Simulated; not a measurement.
NbAs:
```yaml
crystal:
  lattice:
    - [3.18016, 0.00000, 0.00000]
    - [0.00000, 3.18016, 0.00000]
    - [0.00000, 0.00000, 3.18016]
  atoms:
    - { symbol: Nb, position: [0.00000, 0.00000, 0.00000] }
    - { symbol: As, position: [0.50000, 0.50000, 0.50000] }
```

Relaxed with PBEsol. Special points in fractions of this cell's reciprocal vectors: Γ (0.000, 0.000, 0.000); X (0.000, 0.500, 0.000); M (0.500, 0.500, 0.000); R (0.500, 0.500, 0.500).

Q: List the band energies nearest the Fermi level at these points for DFT-PBEsol with PAW potentials.

A: In eV from the Fermi level; about four levels below and three above (degenerate sets whole), none deeper than 8.9 eV; points with the same levels are listed once.

| k | below | above |
|---|---|---|
| Γ | -3.11 -3.11 | 0.22 0.22 0.22 |
| X | -7.62 -2.41 -2.41 -2.17 | 1.92 3.21 5.68 |
| M | -4.62 -4.62 -2.66 -0.18 -0.18 | 2.03 2.07 3.39 |
| R | -6.44 -6.44 -6.44 | 3.53 3.53 3.60 3.60 3.60 |

Space group Pm-3m (CsCl type). The cell is a constructed one: a structure type filled with these elements; neither database checked (COD, Materials Project) lists it. COD files the formula under space group No. 109, so this cell is another polymorph or a model. Its standing as an ambient phase is unchecked. Symmetry was held in the PBEsol relaxation; of distortions, only those at the zone centre were tested. The run is not spin-polarised. Scalar-relativistic: spin–orbit coupling is off unless named, which matters more the heavier the elements.

Potentials: the earlier of the program's two PAW sets. The files were generated under PBE; for other functionals the program regenerates the frozen cores, and for LDA and PBEsol the local potential too.
